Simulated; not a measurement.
Input:

Input:
```yaml
crystal:
  lattice:
    - [2.8894683714, 0.0, 0.0]
    - [0.0, 2.8894683714, 0.0]
    - [0.0, 0.0, 8.974931318]
  atoms:
    - { symbol: Ti, position: [0.0, 0.5, 0.3909225142] }
    - { symbol: Ti, position: [0.5, 0.0, 0.6090774858] }
    - { symbol: Cd, position: [0.0, 0.5, 0.866729702] }
    - { symbol: Cd, position: [0.5, 0.0, 0.133270298] }
kpoints:
  mp_grid: { grid: [14, 14, 5] }
hamiltonian:
  xc: r2scan
  pseudopotentials: { kind: paw }
scf:
  occupations: { method: gaussian, width: 0.1 }
relax:
  f_tol: 0.01
  max_steps: 60
  cell: { stress_tol: 0.015 }
output: { eigenvalues: true }
```

Output (shortened):

```
Pseudopotential: Ti, paw, valence charge 12
Pseudopotential: Cd, paw, valence charge 20
Functional definition: r2SCAN
Crystal: 4 atoms, lattice volume = 74.932 Å³
Basis set: ecut = 500 eV, 1929 PW (Γ), exchange–correlation on 96×96×288 points (64 copies of the dense FFT grid, shifted against one another)
Bands: 39, of which v1, the nominal top of the filled ones, is band 32 counted from 1 (31 counted from 0)
Symmetry: 16 space group operations
Space group: P4/nmm (ITA 129), of the structure as read, at distance tolerance 4.2e-5 Å
k-points: 108 of 980
SCF iter   1: F=—  HF=-21545.373401 eV  |F-HF|=—  |Δ(HF+E_count)|=         —  Δρ=1.28e-2  dr2=2.13e-1  dr2_τ=2.91e-2  ethr=1.77e-3  ⟨swp⟩=4.8  Hψ=13159  notcnv=0
preconditioner: auto → Kerker (q_TF=auto, 2.658 Å⁻¹)
SCF iter   2: F=—  HF=-21545.414749 eV  |F-HF|=—  |Δ(HF+E_count)|=   4.13e-2  Δρ=4.14e-3  dr2=9.10e-3  dr2_τ=1.76e-3  ethr=3.32e-4  ⟨swp⟩=2.1  Hψ=6688  notcnv=0  defer=188
SCF iter   3: F=—  HF=-21545.418064 eV  |F-HF|=—  |Δ(HF+E_count)|=   3.31e-3  Δρ=2.30e-3  dr2=2.56e-3  dr2_τ=2.37e-4  ethr=1.42e-5  ⟨swp⟩=2.0  Hψ=4474  notcnv=0  defer=188
SCF iter   4: F=—  HF=-21545.419864 eV  |F-HF|=—  |Δ(HF+E_count)|=   1.80e-3  Δρ=4.14e-4  dr2=2.24e-4  dr2_τ=3.69e-6  ethr=3.99e-6  ⟨swp⟩=2.1  Hψ=6371  notcnv=0  defer=188
SCF iter   5: F=—  HF=-21545.419918 eV  |F-HF|=—  |Δ(HF+E_count)|=   5.37e-5  Δρ=1.41e-4  dr2=2.20e-5  dr2_τ=7.72e-7  ethr=3.50e-7  ⟨swp⟩=2.0  Hψ=4596  notcnv=0  defer=188
SCF iter   6: F=—  HF=-21545.419941 eV  |F-HF|=—  |Δ(HF+E_count)|=   2.32e-5  Δρ=4.25e-5  dr2=1.59e-6  dr2_τ=5.78e-8  ethr=3.44e-8  ⟨swp⟩=2.2  Hψ=5726  notcnv=0  defer=188
SCF iter   7: F=—  HF=-21545.419943 eV  |F-HF|=—  |Δ(HF+E_count)|=   1.51e-6  Δρ=1.86e-5  dr2=5.01e-7  dr2_τ=5.92e-9  ethr=2.48e-9  ⟨swp⟩=2.1  Hψ=5720  notcnv=0  defer=188
SCF iter   8: F=-21545.419943 eV  HF=-21545.419943 eV  |F-HF|=1.31e-8  |Δ(HF+E_count)|=   2.51e-7  Δρ=5.41e-6  dr2=3.10e-8  dr2_τ=7.96e-10  ethr=1.56e-10  ⟨swp⟩=7.1  Hψ=16071  notcnv=0
SCF 1 converged in 8 iterations: F = -21545.419943 eV  dr2 = 3.10e-8
relax step   1: F+E_penalty+E_count = -21545.41994305 eV  Δ(F+E_penalty+E_count) = +0.000e0 eV  max|allowed force component| = 3.114e-2 eV/Å  Δτ_max = 0.0000 Å  P = +0.024 GPa  Ω = 74.932 Å³  (8 SCF iters, dr2 threshold 1.00e-7 eV, accepted)
Crystal: 4 atoms, lattice volume = 74.925 Å³
iter 1 solved again at ethr=4.55e-6 eV; its pass at ethr=3.10e-3 eV (dr2=2.91e-3 eV) is discarded
SCF iter   1: F=—  HF=-21545.412706 eV  |F-HF|=—  |Δ(HF+E_count)|=         —  Δρ=9.06e-4  dr2=2.89e-3  dr2_τ=1.16e-2  ethr=4.55e-6  ⟨swp⟩=2.6  Hψ=16854  notcnv=0
preconditioner: auto → Kerker (q_TF=auto, 2.658 Å⁻¹)
SCF iter   2: F=—  HF=-21545.420038 eV  |F-HF|=—  |Δ(HF+E_count)|=   7.33e-3  Δρ=3.93e-4  dr2=3.61e-4  dr2_τ=1.02e-5  ethr=4.52e-6  ⟨swp⟩=2.0  Hψ=6392  notcnv=0
SCF iter   3: F=—  HF=-21545.420029 eV  |F-HF|=—  |Δ(HF+E_count)|=   8.71e-6  Δρ=2.16e-4  dr2=1.56e-4  dr2_τ=2.96e-6  ethr=5.65e-7  ⟨swp⟩=1.7  Hψ=4372  notcnv=0
SCF iter   4: F=—  HF=-21545.420012 eV  |F-HF|=—  |Δ(HF+E_count)|=   1.73e-5  Δρ=5.22e-5  dr2=1.46e-6  dr2_τ=1.80e-7  ethr=2.44e-7  ⟨swp⟩=2.0  Hψ=4763  notcnv=0
SCF iter   5: F=—  HF=-21545.420012 eV  |F-HF|=—  |Δ(HF+E_count)|=   2.28e-8  Δρ=1.89e-5  dr2=5.36e-7  dr2_τ=2.09e-8  ethr=3.14e-10  ⟨swp⟩=5.4  Hψ=16536  notcnv=0
SCF iter   6: F=-21545.420012 eV  HF=-21545.420012 eV  |F-HF|=6.35e-8  |Δ(HF+E_count)|=   6.08e-8  Δρ=6.32e-6  dr2=8.88e-8  dr2_τ=2.85e-9  ethr=3.14e-10  ⟨swp⟩=5.0  Hψ=14528  notcnv=0
SCF 2 converged in 6 iterations: F = -21545.420012 eV  dr2 = 8.88e-8
relax step   2: F+E_penalty+E_count = -21545.42001210 eV  Δ(F+E_penalty+E_count) = -6.905e-5 eV  max|allowed force component| = 4.872e-2 eV/Å  Δτ_max = 0.0059 Å  P = -0.082 GPa  Ω = 74.925 Å³  energy of the carried Pulay correction = +5.124e-6 eV  (6 SCF …
Crystal: 4 atoms, lattice volume = 74.940 Å³
iter 1 solved again at ethr=1.24e-6 eV; its pass at ethr=3.10e-3 eV (dr2=7.91e-4 eV) is discarded
SCF iter   1: F=—  HF=-21545.417000 eV  |F-HF|=—  |Δ(HF+E_count)|=         —  Δρ=5.36e-4  dr2=7.69e-4  dr2_τ=5.43e-3  ethr=1.24e-6  ⟨swp⟩=2.0  Hψ=13829  notcnv=0
preconditioner: auto → Kerker (q_TF=auto, 2.657 Å⁻¹)
SCF iter   2: F=—  HF=-21545.420288 eV  |F-HF|=—  |Δ(HF+E_count)|=   3.29e-3  Δρ=2.39e-4  dr2=1.05e-4  dr2_τ=3.36e-6  ethr=1.20e-6  ⟨swp⟩=2.0  Hψ=7645  notcnv=0
SCF iter   3: F=—  HF=-21545.420282 eV  |F-HF|=—  |Δ(HF+E_count)|=   5.77e-6  Δρ=1.34e-4  dr2=4.53e-5  dr2_τ=1.15e-6  ethr=1.64e-7  ⟨swp⟩=1.8  Hψ=4455  notcnv=0
SCF iter   4: F=—  HF=-21545.420278 eV  |F-HF|=—  |Δ(HF+E_count)|=   4.36e-6  Δρ=3.56e-5  dr2=7.85e-7  dr2_τ=9.05e-8  ethr=7.07e-8  ⟨swp⟩=2.1  Hψ=5129  notcnv=0
SCF iter   5: F=-21545.420278 eV  HF=-21545.420278 eV  |F-HF|=4.00e-10  |Δ(HF+E_count)|=   1.01e-7  Δρ=1.29e-5  dr2=1.18e-7  dr2_τ=6.97e-9  ethr=2.32e-10  ⟨swp⟩=5.2  Hψ=15968  notcnv=0
SCF 3 converged in 5 iterations: F = -21545.420278 eV  dr2 = 1.18e-7
relax step   3: F+E_penalty+E_count = -21545.42027785 eV  Δ(F+E_penalty+E_count) = -2.657e-4 eV  max|allowed force component| = 5.688e-3 eV/Å  Δτ_max = 0.0038 Å  P = -0.027 GPa  Ω = 74.940 Å³  energy of the carried Pulay correction = -5.383e-6 eV  (5 SCF …
Crystal: 4 atoms, lattice volume = 74.921 Å³
iter 1 solved again at ethr=6.61e-8 eV; its pass at ethr=3.10e-3 eV (dr2=4.23e-5 eV) is discarded
SCF iter   1: F=—  HF=-21545.420212 eV  |F-HF|=—  |Δ(HF+E_count)|=         —  Δρ=1.09e-4  dr2=4.17e-5  dr2_τ=1.01e-4  ethr=6.61e-8  ⟨swp⟩=2.0  Hψ=17059  notcnv=0
preconditioner: auto → Kerker (q_TF=auto, 2.658 Å⁻¹)
SCF iter   2: F=—  HF=-21545.420301 eV  |F-HF|=—  |Δ(HF+E_count)|=   8.90e-5  Δρ=4.85e-5  dr2=1.06e-5  dr2_τ=1.12e-7  ethr=6.52e-8  ⟨swp⟩=2.0  Hψ=6263  notcnv=0
SCF iter   3: F=—  HF=-21545.420293 eV  |F-HF|=—  |Δ(HF+E_count)|=   7.54e-6  Δρ=2.19e-5  dr2=2.55e-6  dr2_τ=4.38e-8  ethr=1.66e-8  ⟨swp⟩=1.0  Hψ=4217  notcnv=0
SCF iter   4: F=—  HF=-21545.420301 eV  |F-HF|=—  |Δ(HF+E_count)|=   7.79e-6  Δρ=5.18e-6  dr2=1.91e-8  dr2_τ=1.08e-9  ethr=3.98e-9  ⟨swp⟩=2.0  Hψ=4723  notcnv=0
SCF iter   5: F=—  HF=-21545.420301 eV  |F-HF|=—  |Δ(HF+E_count)|=   4.52e-9  Δρ=1.77e-6  dr2=4.77e-9  dr2_τ=2.34e-10  ethr=6.92e-12  ⟨swp⟩=4.1  Hψ=13335  notcnv=0
SCF iter   6: F=-21545.420301 eV  HF=-21545.420301 eV  |F-HF|=1.67e-10  |Δ(HF+E_count)|=  2.69e-10  Δρ=6.48e-7  dr2=2.61e-10  dr2_τ=1.66e-11  ethr=6.92e-12  ⟨swp⟩=3.2  Hψ=11620  notcnv=0
SCF 4 converged in 6 iterations: F = -21545.420301 eV  dr2 = 2.61e-10
relax step   4: F+E_penalty+E_count = -21545.42030114 eV  Δ(F+E_penalty+E_count) = -2.329e-5 eV  max|allowed force component| = 1.431e-4 eV/Å  Δτ_max = 0.0005 Å  P = +0.009 GPa  Ω = 74.921 Å³  energy of the carried Pulay correction = +7.740e-6 eV  (6 SCF …
Crystal: 4 atoms, lattice volume = 74.921 Å³
iter 1 solved again at ethr=1.40e-8 eV; its pass at ethr=3.10e-3 eV (dr2=8.98e-6 eV) is discarded
SCF iter   1: F=—  HF=-21545.420292 eV  |F-HF|=—  |Δ(HF+E_count)|=         —  Δρ=1.81e-5  dr2=9.02e-9  dr2_τ=9.67e-8  ethr=1.40e-8  ⟨swp⟩=3.1  Hψ=24103  notcnv=0
preconditioner: auto → Kerker (q_TF=auto, 2.658 Å⁻¹)
SCF iter   2: F=—  HF=-21545.420291 eV  |F-HF|=—  |Δ(HF+E_count)|=   1.03e-6  Δρ=9.22e-6  dr2=2.47e-9  dr2_τ=2.34e-8  ethr=1.41e-11  ⟨swp⟩=2.0  Hψ=7353  notcnv=0
SCF iter   3: F=—  HF=-21545.420291 eV  |F-HF|=—  |Δ(HF+E_count)|=   4.60e-7  Δρ=4.56e-7  dr2=1.07e-10  dr2_τ=2.84e-11  ethr=3.87e-12  ⟨swp⟩=2.0  Hψ=6842  notcnv=0
SCF iter   4: F=—  HF=-21545.420291 eV  |F-HF|=—  |Δ(HF+E_count)|=  2.44e-10  Δρ=1.66e-7  dr2=3.23e-11  dr2_τ=1.07e-12  ethr=1.00e-12  ⟨swp⟩=1.9  Hψ=4659  notcnv=0
SCF iter   5: F=—  HF=-21545.420291 eV  |F-HF|=—  |Δ(HF+E_count)|=  2.55e-11  Δρ=8.05e-8  dr2=7.68e-12  dr2_τ=5.50e-13  ethr=1.00e-12  ⟨swp⟩=1.0  Hψ=4212  notcnv=0
SCF iter   6: F=-21545.420291 eV  HF=-21545.420291 eV  |F-HF|=7.28e-12  |Δ(HF+E_count)|=  1.46e-11  Δρ=3.10e-8  dr2=9.61e-13  dr2_τ=8.35e-14  ethr=1.00e-12  ⟨swp⟩=4.4  Hψ=14099  notcnv=0
SCF 5 converged in 6 iterations: F = -21545.420291 eV  dr2 = 9.61e-13
relax step   5: F+E_penalty+E_count = -21545.42029141 eV  Δ(F+E_penalty+E_count) = +9.731e-6 eV  max|allowed force component| = 1.303e-4 eV/Å  Δτ_max = 0.0000 Å  P = +0.009 GPa  Ω = 74.921 Å³  stress off target by 1.44e-2 GPa  SCF on the basis re-selected at …
basis re-selected at this cell: Δ(F+E_penalty+E_count) = +9.731e-6 eV, ΔP =  0.000 GPa vs the last step
the relaxation is at rest under the 16 symmetry operations that the run kept from its start: a minimum is not shown …
SCF converged after 6 iterations
Stability not checked: this state was not tested for a lower state beside it, because too few of the mixer's solves of this state at the end of the SCF gave a …
Free energy (F): -21545.420291 eV
Harris-Foulkes:  -21545.420291 eV  (|F-HF|=7.28e-12)
Internal energy: -21545.403749 eV  (E = F + TS)
E sigma→0 (E₀):  -21545.412020 eV
Entropy (-TS):   -0.016542 eV (-4.136 meV/atom)
Fermi energy:    14.736193 eV
--- Per-component energies (eV) ---
  E_band       = -1143.011705
  E_kinetic    = 1555.367056
  E_local      = -7929.361118  (includes V_loc(G=0)·N_el)
  E_nonlocal   = 79.459902
  E_hartree    = 3666.563299
  E_xc         = -524.697939
  E_vxc        = -761.619177  (∫ρ·V_xc dr)
  E_paw        = -10320.232836  (= ΣΔE_a)
  E_vpaw       = -1473.737165  (= ΣTr[D̂ρ^β])
  E_aug_tail   = 0.000189  (compensation charges beyond the density's cutoff)
  E_vtau       = 53.752025  (kinetic-family band-sum trace: ∫τ·v_τ [+ j·A + Jᵃ·Aᵃ] dr)
  E_ewald      = -8070.865846
  E_core_change = -1.636456  (= ΣΔE_core)
  E_smearing   = -0.016542  (= −TS)
  E_closure    =  0.000000  (closes the sum)
  Σ components = -21545.420291   (vs F -21545.420291, Δ=0.00e0)
  [band-id]    e_kinetic+e_local+e_nonlocal+2·e_hartree+e_vxc+e_vpaw+e_augmentation_tail+e_vtau = -1143.011690   (vs E_band -1143.011705, Δ=1.52e-5)
--- Forces (eV/Å), atoms counted from 1 ---
  atom   1  Ti     0.00000000     0.00000000     0.00013027
  atom   2  Ti     0.00000000     0.00000000    -0.00013027
  atom   3  Cd     0.00000000     0.00000000    -0.00002313
  atom   4  Cd     0.00000000     0.00000000     0.00002313
  max |Σ_I F_I| component: 6.51e-19 eV/Å
--- Stress (GPa, compression-positive) ---
        0.006313       0.000000       0.000000
        0.000000       0.006313       0.000000
        0.000000       0.000000       0.014388
  P = ⅓ Tr σ = 0.0090 GPa (0.090 kbar)
--- Band table (eV; the first three rows and the last of 108) ---
  k-point 0: bands = ["-91.2407", "-91.2389", "-51.3527", "-51.3527", "-51.3472", "-51.3472", "-51.3470", "-51.3269", "-44.6478", "-44.5366", "-19.9597", "-19.6680", "-19.6680", "-19.5764", "-19.5121", "-19.5121", "4.2461", "4.4914", "4.5633", "4.9984", …
  k-point 1: bands = ["-91.2407", "-91.2389", "-51.3527", "-51.3527", "-51.3472", "-51.3472", "-51.3470", "-51.3269", "-44.6478", "-44.5366", "-19.9597", "-19.6680", "-19.6680", "-19.5764", "-19.5121", "-19.5121", "4.2462", "4.4913", "4.5639", "4.9978", …
  k-point 2: bands = ["-91.2407", "-91.2389", "-51.3527", "-51.3527", "-51.3472", "-51.3472", "-51.3470", "-51.3269", "-44.6478", "-44.5366", "-19.9597", "-19.6680", "-19.6680", "-19.5765", "-19.5121", "-19.5121", "4.2463", "4.4912", "4.5649", "4.9967", …
  k-point 107: bands = ["-91.2324", "-91.2324", "-51.4061", "-51.4061", "-51.3977", "-51.3977", "-51.3274", "-51.3274", "-44.5010", "-44.5010", "-20.0610", "-20.0610", "-19.8018", "-19.8018", "-19.6787", "-19.6787", "4.4620", "4.4620", "4.6856", "4.6856", …
--- Relaxed structure (4 steps of the walk, 4 accepted, 1 SCFs on fresh bases) ---
  F+E_penalty+E_count = -21545.42029141 eV   max|allowed force component| = 1.303e-4 eV/Å   (the final SCF, on the basis selected at the relaxed cell)
  cell:  # Å, volume = 74.9209 Å³
    - [2.88471294966824, 0.0, 0.0]
    - [0.0, 2.88471294966824, 0.0]
    - [0.0, 0.0, 9.00321691410008]
  atoms:
    - { symbol: Ti, position: [0.0, 0.5, 0.3907450900204805] }
    - { symbol: Ti, position: [0.5, 0.0, 0.6092549099795196] }
    - { symbol: Cd, position: [0.0, 0.5, 0.8668146742103899] }
    - { symbol: Cd, position: [0.5, 0.0, 0.13318532578961012] }
```

Cost: around 2.5 core-minutes (rough) on shared cores.

The first step of the workflow began from a Materials Project structure, measured or hypothetical; the Crystallography Open Database files this formula in space group No. 129, but the cells were not matched. Its standing as an ambient phase is unchecked. The cell was relaxed with r²SCAN under the symmetry of its start; its stability against distortions is not shown here. No spin polarisation was allowed. Spin–orbit coupling is left out wherever it is not named.

Potentials: the later of the program's two PAW sets.

The program is a plane-wave DFT code.
